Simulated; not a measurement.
LiCl (rock salt, Fm-3m), PBEsol (plane waves, PAW): ε∞ = 3.07, cell volume 32.48 Å³. Infrared-active transverse modes:

| ω_TO (cm⁻¹) | oscillator strength S_xx (e²/amu) |
|---|---|
| 205.9 | 0.2373 |

Question: Compute the static dielectric constant.

Answer: Each mode adds (4.921e7/V) S/ω²: 8.48. So ε0 = 11.5.

Question: What LO frequency does the Lyddane–Sachs–Teller relation give?

Answer: ω_LO = ω_TO √(ε0/ε∞) = 399 cm⁻¹.

Symmetry was held in the PBEsol relaxation.

Potentials: the earlier of the program's two PAW sets. The files were generated under PBE; for other functionals the program regenerates the frozen cores, and for LDA and PBEsol the local potential too.
